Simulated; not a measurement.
fluorite-structured ThI2

Computed with an electronic-structure code (plane waves, PAW, 420 eV cutoff): PBEsol, scalar-relativistic, no spin polarisation, 8×8×8 k-mesh, Gaussian smearing of 0.05 eV. The datasets are the program's generated set soft_2.

```
Th I
1.0
     0.00000    3.74236    3.74236
     3.74236    0.00000    3.74236
     3.74236    3.74236    0.00000
Th I
1 2
Direct
  0.00000 0.00000 0.00000
  0.25000 0.25000 0.25000
  0.75000 0.75000 0.75000
```

This is a trial structure made by placing the elements on a prototype's sites, so it needn't be the stable form.

The cell above was scaled in volume, its shape and atoms being fixed by the lattice's symmetry. Energies are counted from the cell above.

```tsv
V (Å³/atom)	ΔE (meV/atom)	P from the stress (GPa)
33.544	10.93	2.48
34.243	2.86	1.22
34.942	0.00	0.10
35.641	1.79	-0.91
36.340	7.74	-1.80
```

Task: Do the energies and the pressures agree? Compare −ΔE/ΔV between neighbouring points (1 meV/Å³ = 0.1602 GPa) with the mean of their pressures.

Result: 
| interval (Å³/atom) | −ΔE/ΔV (GPa) | mean P (GPa) |
| --- | --- | --- |
| 33.54 to 34.24 | 1.8 | 1.9 |
| 34.24 to 34.94 | 0.7 | 0.7 |
| 34.94 to 35.64 | -0.4 | -0.4 |
| 35.64 to 36.34 | -1.4 | -1.4 |
They differ by 0.01 GPa at most.

Task: What do the two routes give for V0, B0 and B0′?

Result: A third-order Birch–Murnaghan fit of the energies: V0 = 35.01 Å³/atom, B0 = 53 GPa, B0′ = 4.7. A polynomial of P in ln V, with B = −dP/d ln V at P = 0: V0 = 35.01 Å³/atom, B0 = 53 GPa, B0′ = 4.7.

B0·V0 = 52.8 GPa × 35.01 Å³ = 11.53 eV/atom sets the scale: near the minimum ΔE ≈ ½ B0 V0 x², with x = V/V0 − 1, and a pressure of 0.5 GPa squeezes the volume by about 1 %. At the ends of the curve: x = −4.2 % predicts 10.1 meV/atom and the run gives 10.9; x = +3.8 % predicts 8.3 meV/atom and the run gives 7.7. The lopsidedness is anharmonic: atoms resist being pushed together more than being pulled apart.

Spin–orbit coupling, which matters for such heavy elements, is left out. The run is a metal.

Timing: 5 of the runs behind this (PBEsol single point; inputs of 3 atoms) took 3.1 to 14 s of wall time each (median 3.2 s), on 4 threads of Arm Neoverse N1. Launch command: `dft run input.yaml --threads 4 --pin off --max-ram 4096MiB --backend cpu --events-out ev --progress --plain --runs-dir out`. The hosts were shared, and the program was a development build.
